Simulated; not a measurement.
## Zn₄S₃O and its competing phases

Level of theory: DFT PBE, scalar-relativistic, plane waves, PAW. Settings: cutoff 420 eV, Γ-centred meshes spaced at most about 0.3 Å⁻¹ (2π included), Gaussian smearing. No spin polarisation.

Energies over the elements count from the elements' standard structures at the same level (O₂ as a molecule), with no fitted energy shifts.

All energies are static (0 K, no zero-point motion). The reference form of S is held partly by dispersion forces, which this level lacks.

The competitors are the elements and 13 reference phases of this chemical system (from databases or known types, among them S3O4, S8O, SO2, SO3, SO4, Zn3S2O9, Zn5O12, ZnO), relaxed at the same level; other known phases may be missing.

The candidate was reached from: S and O ordered on zinc blende sites.

```
CELL_PARAMETERS angstrom
-2.62258 2.62258 5.19954
2.62258 -2.62258 5.19954
2.62258 2.62258 -5.19954
ATOMIC_POSITIONS crystal
Zn 0.66160 0.66160 0.55284
Zn 0.89124 0.33841 0.00000
Zn 0.10876 0.10876 0.44716
Zn 0.33841 0.89124 0.00000
S 0.25000 0.75000 0.50000
S 0.50000 0.50000 0.00000
S 0.75000 0.25000 0.50000
O 0.00000 0.00000 0.00000
```

Question: Is it stable, and against what?

Answer: Not stable. Its formation energy is -0.923 eV/atom. The lowest competing mixture at this composition is this:

```csv
phase,space group,source,share of atoms,ΔE_f (eV/atom)
ZnO,P6_3mc (No. 186),COD,0.2500,-1.424
ZnS,F-43m (No. 216),COD,0.7500,-0.822
```

The mixture lies at -0.972 eV/atom, and the candidate lies 49 meV/atom above it. The candidate matches no cell in the subsets of the Crystallography Open Database and the Materials Project at hand. Such a margin is small enough for a metastable phase. Whether it is a true minimum wasn't tested by phonons.
